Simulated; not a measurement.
Consider the following.

CeRu$_{3}$C:
```cif
data_CCeRu3
_chemical_formula_sum 'Ce1 Ru3 C1'
_space_group_name_H-M_alt 'Pm-3m'
_space_group_IT_number 221
_space_group_name_Hall '-P 4 2 3'
_cell_length_a 4.15657
_cell_length_b 4.15657
_cell_length_c 4.15657
_cell_angle_alpha 90.000
_cell_angle_beta 90.000
_cell_angle_gamma 90.000
loop_
_atom_site_label
_atom_site_type_symbol
_atom_site_symmetry_multiplicity
_atom_site_Wyckoff_symbol
_atom_site_fract_x
_atom_site_fract_y
_atom_site_fract_z
_atom_site_occupancy
Ce1 Ce 1 b 0.50000 0.50000 0.50000 1
Ru1 Ru 3 d 0.00000 0.00000 0.50000 1
C1 C 1 a 0.00000 0.00000 0.00000 1
```

This is the r²SCAN-relaxed structure.

Q: All from the unnamed program at the r²SCAN level (PAW), unless another level is named. Estimate the electronic character.

A: metallic (no gap).

Q: Give the formation energy from the elements (no fitted shifts).

A: -0.26 eV/atom.

Q: Next, the density of states at the Fermi level?

A: 0.38 states/eV per atom (mean over ±0.08 eV).

The workflow started from a Materials Project entry (that database holds measured and hypothetical structures alike); the Crystallography Open Database copy checked does not list it. Whether it is the stable phase at ambient conditions was not checked. Symmetry was held in the r²SCAN relaxation; whether a distortion lowers the energy is not shown. No spin polarisation was allowed. The 4f shell is in the valence. No Hubbard U is applied. The references are the lowest solids computed at this level, not always the standard phases. Scalar-relativistic: spin–orbit coupling is off unless named, which matters more the heavier the elements.

Potentials: the later of the program's two PAW sets.
